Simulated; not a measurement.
Computed with DFT PBE, scalar-relativistic, plane waves, PAW. All cells share a 420 eV cutoff and Γ-centred k meshes spaced at most about 0.3 Å⁻¹ (about 0.25 or finer for metals, 2π included). No spin polarisation.

All energies are static (0 K, no zero-point motion).

Compare these two cells of AlCd2O, each relaxed at this level.

A.

Space group P4/mmm (No. 123). a = 3.701 Å, b = 3.701 Å, c = 5.554 Å, α = 90.00°, β = 90.00°, γ = 90.00°
```csv
atom,site,symmetry,x,y,z
Al,1b,4/mmm,0.0000,0.0000,0.5000
Cd,1a,4/mmm,0.0000,0.0000,0.0000
Cd,1d,4/mmm,0.5000,0.5000,0.5000
O,1c,4/mmm,0.5000,0.5000,0.0000
```

B.

Space group P4/mmm (No. 123). a = 3.768 Å, b = 3.768 Å, c = 5.300 Å, α = 90.00°, β = 90.00°, γ = 90.00°
```tsv
atom	site	symmetry	x	y	z
Al	1b	4/mmm	0.0000	0.0000	0.5000
Cd	1c	4/mmm	0.5000	0.5000	0.0000
Cd	1a	4/mmm	0.0000	0.0000	0.0000
O	1d	4/mmm	0.5000	0.5000	0.5000
```

**Question.** Which placement of the atoms is lower in energy, and by how much?

**Answer.** B is lower, by 64 meV/atom. The two share one framework of sites and differ in which element sits where. A has space group P4/mmm (No. 123), 19.0 Å³/atom and no gap on its mesh; B has space group P4/mmm (No. 123), 18.8 Å³/atom and no gap. The shortest distance is 2.62 Å (Al–Cd and Cd–O) in A and 2.65 Å (Al–Cd and Cd–O) in B. Even the lower one lies +0.08 eV/atom against the reference forms of the elements (uncorrected), a margin that errors in the energy of the gaseous reference can exceed. In A, Al is surrounded by 4 Cd at 2.62 Å and 2 Cd at 2.78 Å; around Cd on its first site lie 4 O at 2.62 Å and 2 Al at 2.78 Å; O has 4 Cd at 2.62 Å and 2 Cd at 2.78 Å; 1 more site not described. In B, Al has 2 Cd at 2.65 Å and 4 O at 2.66 Å; Cd on its first site has 2 O at 2.65 Å and 4 Cd at 2.66 Å; around O lie 2 Cd at 2.65 Å and 4 Al at 2.66 Å; 1 more site not described. Both come from invented guesses.

In P4/mmm at 19.0 Å³/atom, P4/mmm at 18.8 Å³/atom an odd number of electrons in the primitive cell allows no gap without spin; a larger cell or a magnetic state could open one. Cells relaxed within their symmetry can be saddle points.
